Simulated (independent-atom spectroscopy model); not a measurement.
**Ion backscattering of KPrMgWO₆**

Material: KPrMgWO₆, density 6.317 g/cm³ (from a DFT-relaxed cell). Simulated ion backscattering from a thin film (Rutherford cross sections with L'Ecuyer screening, mean atomic weights, no energy loss or resonances); ideal resolution, and atoms about as light as the ion give no peak.

Input settings:

```yaml
task: "rbs"
elements: ["K", "Pr", "Mg", "W", "O"]
counts: [1, 1, 1, 1, 6]
density: 6.317   # g/cm^3
ion: "He"
ion_energy: 1.0   # MeV
scattering_angle: 150   # deg
```

Conditions: 1 MeV ⁴He ions, scattering angle 150°.

```
energy (keV)  assignment  relative intensity  kinematic factor  cross section (b/sr)
         385           O                 6.5            0.3848                 0.340
         538          Mg                 2.6            0.5376                 0.815
         681           K                 6.6            0.6815                  2.10
         899          Pr                64.1            0.8994                  20.2
         922           W               100.0            0.9219                  31.6
```

**Question.** How do the shares of the listed intensity compare with the atomic fractions?

**Answer.** W: 55.6 % of the intensity, 10.0 % of the atoms; Pr: 35.6 % of the intensity, 10.0 % of the atoms; K: 3.7 % of the intensity, 10.0 % of the atoms; O: 3.6 % of the intensity, 60.0 % of the atoms; Mg: 1.4 % of the intensity, 10.0 % of the atoms. The Rutherford cross section grows roughly as Z².
